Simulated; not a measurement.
zincblende-structured AcSb: what the numbers say

Computed with an electronic-structure code (plane waves, PAW, 600 eV cutoff): PBE, scalar-relativistic, no spin polarisation, 8×8×8 k-mesh, Gaussian smearing of 0.05 eV. The datasets are the program's generated set soft_2.

The cell came from substitution into a structure type; whether the compound takes it is for experiment to say.

The relaxed structure (symmetry read at 0.01 Å). It takes space group F-43m (No. 216, cubic). Conventional cell: a = 7.527 Å, b = 7.527 Å, c = 7.527 Å, α = 90.00°, β = 90.00°, γ = 90.00°. Ac (site symmetry -43m) is surrounded by 4 Sb at 3.26 Å. Sb (site symmetry -43m) has 4 Ac at 3.26 Å as nearest neighbours. (Neighbours are counted to 15 % beyond the shortest distance.)

Results at this level of theory:

* Volume: 53.31 Å³/atom
* Band gap: 1.36 eV
* Smallest direct gap: 1.36 eV
* Bader charges: Ac 1.66; Sb -1.66 e
* f electrons (orthogonalised atomic orbitals): Ac 0.30
* Formation energy from the elements (0 K, uncorrected): -0.73 eV/atom
* Bulk modulus (Birch–Murnaghan): 30 GPa
* Pressure derivative B0′: 4.0
* Shear modulus (Hill): 2.5 GPa
* Young's modulus: 7.2 GPa
* Poisson's ratio: 0.46
* Elastically stable: barely (least eigenvalue 2.3 GPa), so the shear moduli are uncertain

Formal charges Ac³⁺, Sb³⁻ balance and leave closed shells on every ion, so a band insulator is expected, and the gap is 1.36 eV.

Q: What kind of gap is it?

A: It is direct, 1.36 eV. Within 0.6 eV of the edges the projected states are 68 % Sb 5p at the top of the valence band and 84 % Ac 6d at the bottom of the conduction band. The valence edge mixes anion p with metal states, so the bond is partly covalent and the gap isn't a plain transfer from Sb to Ac.

Bader charges against formal ones: Ac +1.66 (+3), Sb −1.66 (−3). The cations give up 55 % of the formal charge; Bader charges stay under formal ones because the anions' density reaches into the cations' basins, the more so the higher the formal charge and the softer the anion.

Q: How stiff is it, in energy terms?

A: B0·V0 = 30.0 GPa × 53.31 Å³ = 9.98 eV/atom sets the scale: near the minimum ΔE ≈ ½ B0 V0 x², with x = V/V0 − 1, and a pressure of 0.30 GPa squeezes the volume by about 1 %. At the ends of the curve: x = −5.5 % predicts 15.1 meV/atom and the run gives 16.6; x = +10.0 % predicts 49.9 meV/atom and the run gives 42.6. Compression costs more and expansion less than the parabola says, since the crystal stiffens as it shrinks; B0′ measures that.

Q: Which Debye temperature follows from the elastic moduli?

A: K = 30 GPa and G = 2.5 GPa (Hill). With a density of 5.431 g/cm³ (mean mass 174.4 u, 53.31 Å³/atom), K = 30.0 and G = 2.47 GPa from the unrounded constants, v_l = √((K + 4G/3)/ρ) = 2480 m/s and v_t = √(G/ρ) = 670 m/s. The mean [(1/v_l³ + 2/v_t³)/3]^(−1/3) is 770 m/s, and θ_D = (ħ/k_B)(6π²/V)^(1/3) v_m ≈ 61 K, with V the volume an atom.

Semilocal functionals underestimate band gaps, commonly by a third or more. Scalar-relativistic only: spin–orbit splittings of the heavy atoms' levels are missing.

Wall times with 2 atoms in the input, where recorded: PBE single point (8 runs), 6.9 to 49 s each; PBE elastic-constant run, 3.1 min. They ran on 2 threads (processor not recorded). This isn't a like-for-like benchmark. The program was a development build.
